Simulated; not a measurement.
In PBEsol in a plane-wave PAW code, NbRu in the L1₀ or tetragonal B2 structure (P4/mmm) relaxes to a = 3.025 Å, c = 3.381 Å. Its formation energy from the elements is -173 meV/atom, with no fitted shifts.

Electronic character: metallic (no gap). Gap from PBEsol with spin–orbit coupling: none (metallic).

The bulk modulus is 255 GPa. The relaxed-ion elastic constants in GPa are C11 = 341, C12 = 209, C13 = 214, C33 = 337, C44 = 55.7, C66 = 59.7. The elastic constants imply a Debye temperature near 323 K. The highest mode at Γ lies at 159 cm⁻¹.

The workflow started from a Materials Project entry (that database holds measured and hypothetical structures alike); the Crystallography Open Database files this formula in space group No. 123, but the cells were not matched. Whether it is the stable phase at ambient conditions was not checked. The PBEsol relaxation kept the symmetry of its start; of distortions, only those at the zone centre were tested. The run is not spin-polarised. As this level gives no gap, shear constants depend on the k-mesh and smearing (Fermi–Dirac, 0.1 eV here). As this level gives no gap, phonon frequencies hold no LO–TO term and depend on the k-mesh and smearing (Fermi–Dirac, 0.1 eV here). Axis ratios of metals converge slowly with the k-mesh, so a and c are less sure than the volume. The references are the lowest solids computed at this level, not always the standard phases. Scalar-relativistic: spin–orbit coupling is off unless named, which matters more the heavier the elements.

Potentials: the later of the program's two PAW sets.
